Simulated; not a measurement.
ZnPd:
Space group P4/mmm (No. 123); a = 2.9010 Å, b = 2.9010 Å, c = 3.4294 Å, α = 90.00°, β = 90.00°, γ = 90.00°

| atom | site | symmetry | x | y | z |
|---|---|---|---|---|---|
| Zn | 1d | 4/mmm | 0.5000 | 0.5000 | 0.5000 |
| Pd | 1a | 4/mmm | 0.0000 | 0.0000 | 0.0000 |

Relaxed at zero pressure with the unnamed program at the PBE level (PAW).

Task: The volume is raised by 9 % and shape and atoms relax at that volume. What pressure results, and how do the axes share the change?

Result: -9.6 GPa; a 2.7 %, b 2.7 %, c 3.4 %; the energy rises by 43 meV/atom.

Task: Give the new structure.

Result: 
Space group P4/mmm (No. 123); a = b = 2.9787 Å, c = 3.5456 Å, α = β = γ = 90.00°

```tsv
atom	site	symmetry	x	y	z
Zn	1d	4/mmm	0.5000	0.5000	0.5000
Pd	1a	4/mmm	0.0000	0.0000	0.0000
```

The phase is kept; no other phase was compared at this pressure.

The first step of the workflow began from a Materials Project structure, measured or hypothetical; the Crystallography Open Database files this formula in space group No. 123, but the cells were not matched. Its standing as an ambient phase is unchecked. The PBE relaxation kept the symmetry of its start; of distortions, only those at the zone centre were tested. No spin polarisation was allowed. Axis ratios of metals converge slowly with the k-mesh, so a and c are less sure than the volume.

Potentials: the later of the program's two PAW sets.
